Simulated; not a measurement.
Input:

Input:
```yaml
crystal:
  lattice:
    - [4.972057623, 0.0, 0.0]
    - [-2.4860288115, 4.3059282106, 0.0]
    - [0.0, 0.0, 3.1111512451]
  atoms:
    - { symbol: Zr, position: [0.0, 0.0, 0.5] }
    - { symbol: Zr, position: [0.3333333333, 0.6666666667, 0.0] }
    - { symbol: Zr, position: [0.6666666667, 0.3333333333, 0.0] }
kpoints:
  mp_grid: { grid: [10, 10, 13] }
  band_path:
    path:
      - [[0.0, 0.0, 0.0], [0.5, 0.0, 0.0], [0.3333333333, 0.3333333333, 0.0], [0.0, 0.0, 0.0], [0.0, 0.0, 0.5], [0.5, 0.0, 0.5], [0.3333333333, 0.3333333333, 0.5], [0.0, 0.0, 0.5]]  # Γ-M-K-Γ-A-L-H-A
      - [[0.5, 0.0, 0.5], [0.5, 0.0, 0.0]]  # L-M
      - [[0.3333333333, 0.3333333333, 0.5], [0.3333333333, 0.3333333333, 0.0]]  # H-K
    npoints: 12
basis: { xc_grid: 2 }
hamiltonian:
  xc: pbesol
  pseudopotentials: { kind: paw }
scf:
  n_extra_bands: 8
  convergence: { dr2_threshold: 0.0000000001 }
  occupations: { method: gaussian, width: 0.1 }
checkpoint: { write: metal.run }
output:
  forces: true
  stress: true
  eigenvalues: true
  cutoff_correction: 700 eV
  dos:
    e_range: [-15.0, 12.0]
    de: 0.05
    nscf_kmesh: { grid: [15, 15, 20] }
    projected: { site_lists: { cell: [Zr] } }
```

Output (shortened):

```
Pseudopotential: Zr, paw, valence charge 12
Functional definition: PBEsol
Crystal: 3 atoms, lattice volume = 66.608 Å³
Basis set: ecut = 420 eV, 1325 PW (Γ), exchange–correlation on 72×72×48 points (8 copies of the dense FFT grid, shifted against one another)
Bands: 26, of which v1, the nominal top of the filled ones, is band 18 counted from 1 (17 counted from 0)
Symmetry: 24 space group operations
Space group: P6/mmm (ITA 191), of the structure as read, at distance tolerance 4.1e-5 Å
k-points: 98 of 1300
SCF iter   1: F=—  HF=-12385.970660 eV  |F-HF|=—  |Δ(HF+E_count)|=         —  Δρ=9.77e-3  dr2=1.76e-1  ethr=1.77e-3  ⟨swp⟩=4.8  Hψ=9206  notcnv=0
preconditioner: auto → none
SCF iter   2: F=—  HF=-12385.958942 eV  |F-HF|=—  |Δ(HF+E_count)|=   1.17e-2  Δρ=7.58e-3  dr2=1.15e-1  ethr=4.89e-4  ⟨swp⟩=1.0  Hψ=3332  notcnv=0
SCF iter   3: F=—  HF=-12385.942574 eV  |F-HF|=—  |Δ(HF+E_count)|=   1.64e-2  Δρ=1.77e-3  dr2=1.55e-3  ethr=3.20e-4  ⟨swp⟩=2.0  Hψ=3219  notcnv=0
SCF iter   4: F=—  HF=-12385.942419 eV  |F-HF|=—  |Δ(HF+E_count)|=   1.55e-4  Δρ=5.50e-4  dr2=4.40e-4  ethr=4.32e-6  ⟨swp⟩=2.2  Hψ=3626  notcnv=0
SCF iter   5: F=—  HF=-12385.942368 eV  |F-HF|=—  |Δ(HF+E_count)|=   5.08e-5  Δρ=2.08e-4  dr2=3.93e-5  ethr=1.22e-6  ⟨swp⟩=1.2  Hψ=2385  notcnv=0
SCF iter   6: F=—  HF=-12385.942360 eV  |F-HF|=—  |Δ(HF+E_count)|=   8.10e-6  Δρ=6.19e-5  dr2=4.98e-6  ethr=1.09e-7  ⟨swp⟩=2.6  Hψ=3645  notcnv=0
SCF iter   7: F=—  HF=-12385.942359 eV  |F-HF|=—  |Δ(HF+E_count)|=   1.43e-6  Δρ=1.09e-5  dr2=8.89e-8  ethr=1.38e-8  ⟨swp⟩=1.8  Hψ=2673  notcnv=0
SCF iter   8: F=—  HF=-12385.942359 eV  |F-HF|=—  |Δ(HF+E_count)|=   2.31e-7  Δρ=9.74e-7  dr2=1.11e-9  ethr=2.47e-10  ⟨swp⟩=2.8  Hψ=3934  notcnv=0  defer=141
SCF iter   9: F=-12385.942359 eV  HF=-12385.942359 eV  |F-HF|=1.82e-11  |Δ(HF+E_count)|=  2.20e-10  Δρ=1.73e-7  dr2=2.68e-11  ethr=1.00e-12  ⟨swp⟩=7.9  Hψ=10280  notcnv=0
SCF 1 converged in 9 iterations: F = -12385.942359 eV  dr2 = 2.68e-11
NSCF: frozen V_eff on 111 k-points
NSCF: frozen V_eff on 297 k-points
SCF converged after 9 iterations
Free energy (F): -12385.942359 eV
Harris-Foulkes:  -12385.942359 eV  (|F-HF|=1.82e-11)
Internal energy: -12385.929068 eV  (E = F + TS)
E sigma→0 (E₀):  -12385.935713 eV
Entropy (-TS):   -0.013291 eV (-4.430 meV/atom)
Estimated correction to a cutoff of 700 eV: -0.000952 eV
Fermi energy:    14.514882 eV
--- Per-component energies (eV) ---
  E_band       = -265.494977
  E_kinetic    = 1001.224792
  E_local      = -1827.780147  (includes V_loc(G=0)·N_el)
  E_nonlocal   = 247.333940
  E_hartree    = 565.619232
  E_xc         = -481.810056
  E_vxc        = -571.637891  (∫ρ·V_xc dr)
  E_paw        = -8701.064924  (= ΣΔE_a)
  E_vpaw       = -245.874193  (= ΣTr[D̂ρ^β])
  E_aug_tail   = 0.000070  (compensation charges beyond the density's cutoff)
  E_ewald      = -3189.949136
  E_core_change = 0.497161  (= ΣΔE_core)
  E_smearing   = -0.013291  (= −TS)
  E_closure    = 0.000000  (closes the sum)
  Σ components = -12385.942359   (vs F -12385.942359, Δ=0.00e0)
  [band-id]    e_kinetic+e_local+e_nonlocal+2·e_hartree+e_vxc+e_vpaw+e_augmentation_tail = -265.494965   (vs E_band -265.494977, Δ=1.23e-5)
--- Forces (eV/Å), atoms counted from 1 ---
  atom   1  Zr     0.00000000     0.00000000     0.00000000
  atom   2  Zr     0.00000000     0.00000000     0.00000000
  atom   3  Zr     0.00000000     0.00000000     0.00000000
  max |Σ_I F_I| component: 1.67e-16 eV/Å
--- Stress (GPa, compression-positive) ---
       -0.052786       0.000000       0.000000
        0.000000      -0.052786       0.000000
        0.000000       0.000000       0.014127
  P = ⅓ Tr σ = -0.0305 GPa (-0.305 kbar)
--- Band table (eV; the first three rows and the last of 98) ---
  k-point 0: bands = ["-34.1490", "-33.8827", "-33.6618", "-12.3773", "-12.3773", "-12.3426", "-12.3426", "-11.8492", "-11.5495", "-11.4283", "-11.3908", "-11.3908", "8.9299", "12.0291", "14.0340", "14.0340", "14.0872", "14.0872", "14.3425", "15.3773", …
  k-point 1: bands = ["-34.1439", "-33.8802", "-33.6582", "-12.3719", "-12.3719", "-12.3330", "-12.3330", "-11.8860", "-11.5956", "-11.4658", "-11.3928", "-11.3928", "9.0674", "12.1810", "13.8659", "13.8659", "13.9835", "13.9835", "14.5655", "15.5287", …
  k-point 2: bands = ["-34.1296", "-33.8732", "-33.6480", "-12.3570", "-12.3570", "-12.3058", "-12.3058", "-11.9862", "-11.7220", "-11.5686", "-11.3990", "-11.3990", "9.4604", "12.5920", "13.4428", "13.4428", "13.7087", "13.7087", "15.2198", "15.9842", …
  k-point 97: bands = ["-34.0570", "-33.7368", "-33.7058", "-12.6893", "-12.4176", "-12.3533", "-12.1238", "-11.9906", "-11.9512", "-11.9228", "-11.7911", "-11.3141", "11.4349", "12.6326", "13.1363", "13.3223", "13.4067", "13.5790", "14.7016", "15.2071", …
```

Cost: about 28 core-seconds (a rough figure) on shared cores.

This is a known high-pressure phase of the composition, computed here at zero pressure and temperature. Symmetry was held in the PBEsol relaxation; whether a distortion lowers the energy is not shown. No spin polarisation was allowed. Scalar-relativistic: spin–orbit coupling is off unless named, which matters more the heavier the elements.

Potentials: the later of the program's two PAW sets.

The program is a plane-wave DFT code.
